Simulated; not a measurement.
An input:

Input:
```yaml
crystal:
  lattice:
    - [5.3618756272, 3.3374018066, 0.0]
    - [-5.3618756272, 3.3374018066, 0.0]
    - [-3.242987347, 0.0, 5.4118143222]
  atoms:
    - { symbol: Ni, position: [0.1834931574, 0.329165618, 0.8545772376] }
    - { symbol: Ni, position: [0.329165618, 0.1834931574, 0.6454227624] }
    - { symbol: Ni, position: [0.8165068426, 0.670834382, 0.1454227624] }
    - { symbol: Ni, position: [0.670834382, 0.8165068426, 0.3545772376] }
    - { symbol: Ni, position: [0.5, 0.0, 0.5] }
    - { symbol: Ni, position: [0.0, 0.5, 0.0] }
    - { symbol: Ni, position: [0.9125177277, 0.2603992391, 0.4141813835] }
    - { symbol: Ni, position: [0.2603992391, 0.9125177277, 0.0858186165] }
    - { symbol: Ni, position: [0.0874822723, 0.7396007609, 0.5858186165] }
    - { symbol: Ni, position: [0.7396007609, 0.0874822723, 0.9141813835] }
    - { symbol: Ge, position: [0.1032800325, 0.1032800325, 0.25] }
    - { symbol: Ge, position: [0.7172213679, 0.4152859881, 0.5488394159] }
    - { symbol: Ge, position: [0.4152859881, 0.7172213679, 0.9511605841] }
    - { symbol: Ge, position: [0.8967199675, 0.8967199675, 0.75] }
    - { symbol: Ge, position: [0.2827786321, 0.5847140119, 0.4511605841] }
    - { symbol: Ge, position: [0.5847140119, 0.2827786321, 0.0488394159] }
kpoints:
  mp_grid: { grid: [8, 8, 8] }
  band_path:
    path:
      - [[0.0, 0.0, 0.0], [0.3816352258, 0.3816352258, 0.0]]  # Γ-C
      - [[-0.3816352258, 0.6183647742, 0.0], [-0.5, 0.5, 0.0], [0.0, 0.0, 0.0], [-0.5, 0.5, 0.5], [-0.2666267784, 0.7333732216, 0.5]]  # C_2-Y_2-Γ-M_2-D
      - [[0.2666267784, 0.2666267784, 0.5], [0.0, 0.0, 0.5], [0.0, 0.0, 0.0]]  # D_2-A-Γ
      - [[0.0, 0.5, 0.5], [0.0, 0.0, 0.0], [0.0, 0.5, 0.0]]  # L_2-Γ-V_2
    npoints: 7
hamiltonian:
  xc: r2scan
  pseudopotentials: { kind: paw }
scf:
  n_extra_bands: 32
  convergence: { dr2_threshold: 0.0000000001 }
  occupations: { method: gaussian, width: 0.05 }
checkpoint: { write: metal.run }
output:
  forces: true
  stress: true
  eigenvalues: true
  cutoff_correction: 700 eV
  dos:
    e_range: [-15.0, 12.0]
    de: 0.05
    nscf_kmesh: { grid: [12, 12, 12] }
    projected: { site_lists: { cell: [Ge, Ni] } }
```

How many symmetry operations and irreducible k-points will the run report?

4 operations, 150 of 512 k-points.

With a cutoff of 500 eV, how many plane waves at Γ?

4911.

It took roughly 40 core-minutes on shared server cores.

Space group C2/c. The first step of the workflow began from a Materials Project structure, measured or hypothetical; the Crystallography Open Database copy checked does not list it. Whether it is the stable phase at ambient conditions was not checked. The cell was relaxed with r²SCAN under the symmetry of its start; its stability against distortions is not shown here. The run is not spin-polarised.

Potentials: the later of the program's two PAW sets.

The program is a plane-wave DFT code.
